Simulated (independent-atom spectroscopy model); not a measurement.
## X-ray fluorescence of TbVO₄

Material: TbVO₄, density 5.61 g/cm³ (from a cell in the Crystallography Open Database). Simulated primary fluorescence of a thick homogeneous sample (Sherman equation, xraylib cascade cross sections); no secondary enhancement or detector response. Only a fixed set of main lines is modelled (Kα, Kβ; from Sc Lℓ, Lη, Lα, Lβ1-4,6,15, Lγ1-3; from Gd Mα and Mβ, which are rough), and Siegbahn partners within 80 eV are merged at their weighted mean. Lines under 1 keV or 0.3 % are left out.

Input settings:

```yaml
task: "xrf"
elements: ["Tb", "V", "O"]
counts: [1, 1, 4]
density: 5.61   # g/cm^3
photon_energy: 22.163   # keV
incidence_angle: 60   # deg
take_off_angle: 40   # deg
```

Conditions: 22.163 keV photons, incidence 60°, take-off 40° from the surface.

```csv
energy (keV),assignment,relative intensity,depth (μm)
1.239,"Tb Mα1,2",0.58,0.51
4.950,"V Kα1,2",36.6,4.2
5.427,"V Kβ1,3",6.0,5.2
5.546,Tb Lℓ,3.1,3.8
6.269,"Tb Lα1,2",100.0,5.1
6.284,Tb Lη,1.7,5.1
6.940,Tb Lβ4,20.4,6.4
6.977,Tb Lβ1,81.4,6.5
7.097,Tb Lβ3,30.3,6.8
7.116,Tb Lβ6,1.3,6.8
7.367,"Tb Lβ2,15",24.6,7.4
8.105,Tb Lγ1,10.7,4.9
8.413,"Tb Lγ2,3",7.8,4.2
```

The depth is the 1/e sampling depth of each line in this geometry.

Question: How do the shares of the listed intensity compare with the atomic fractions?

Answer: Tb: 86.9 % of the intensity, 16.7 % of the atoms; V: 13.1 % of the intensity, 16.7 % of the atoms. Excitation, fluorescence yield and absorption in the matrix differ from line to line. No peak is listed for O (not excited, outside the range or under the cut).
